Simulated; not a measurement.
BeO in space group P6_3mc (No. 186; Pearson symbol hP12) under volume change, LDA (plane waves, PAW), shape and atoms relaxed at each volume.

| V (Å³/atom) | E − E(relaxed) (meV/atom) | P (GPa) | gap on the k-mesh (eV) |
|---|---|---|---|
| 6.048 | 45.0 | 26.01 | 7.58 |
| 6.248 | 19.0 | 16.06 | 7.51 |
| 6.447 | 4.5 | 7.45 | 7.43 |
| 6.646 | 0.0 | -0.02 | 7.36 |
| 6.846 | 4.2 | -6.50 | 7.29 |
| 7.045 | ? | ? | ? |
| 7.244 | ? | ? | 7.01 |

### Question
What belongs in the gaps?

### Answer

- 7.244, E − E(relaxed) (meV/atom): 34.1
- 7.244, P (GPa): -17.03
- 7.045, E − E(relaxed) (meV/atom): 15.8
- 7.045, P (GPa): -12.13
- 7.045, gap on the k-mesh (eV): 7.21

### Question
What does a third-order Birch–Murnaghan fit give for V₀, B₀ and B′?

### Answer
V₀ = 6.65 Å³/atom, B₀ = 232 GPa, B′ = 3.7.

A made-up cell: these elements were put on the sites of a structure type. Its sites differ from those of the usual phase in this space group: another stacking or structure type. Symmetry was held in the LDA relaxation; phonons on a q-mesh show no instability.

Potentials: the later of the program's two PAW sets.
